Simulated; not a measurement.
HgO:
```
CELL_PARAMETERS angstrom
      0.00000     2.60493     2.60493
      2.60493     0.00000     2.60493
      2.60493     2.60493     0.00000
ATOMIC_POSITIONS crystal
  O  0.25000 0.25000 0.25000
  Hg 0.00000 0.00000 0.00000
```

Relaxed with HSE06. Special points in fractions of this cell's reciprocal vectors: Γ (0.000, 0.000, 0.000); X (0.500, 0.000, 0.500); U (0.625, 0.250, 0.625); K (0.375, 0.375, 0.750); L (0.500, 0.500, 0.500); W (0.500, 0.250, 0.750).

Question: List the band energies at and just below the Fermi level at these points for DFT-HSE06 with PAW potentials.

Answer: In eV from the Fermi level; about four levels or more at or below it (degenerate sets whole), none deeper than 8.9 eV; … stands for higher levels left out; points with the same levels are listed once.

```tsv
k	below	above
Γ	-7.19 -7.19 -7.19 -5.72 -5.72 -0.93 -0.02 -0.02 -0.02	…
X	-5.48 -3.67 -2.21 -2.21	…
U	-5.11 -4.43 -2.49 -1.71	…
L	-5.56 -5.56 -4.93 -0.89 -0.89	…
W	-5.02 -4.25 -2.82 -1.82	…
```

Space group F-43m (zinc blende). The cell is a constructed one: a structure type filled with these elements; neither database checked (COD, Materials Project) lists it. COD files the formula under space group No. 44, 62, so this cell is another polymorph or a model. Whether it is the stable phase at ambient conditions was not checked. The HSE06 relaxation kept the symmetry of its start; whether a distortion lowers the energy is not shown. The hybrid run found no gap, on an 8×8×8 k-mesh: a threefold level at Γ lies at the Fermi level, with the single level at -0.93 eV below it. Spin–orbit coupling is left out wherever it is not named.

Potentials: the later of the program's two PAW sets.
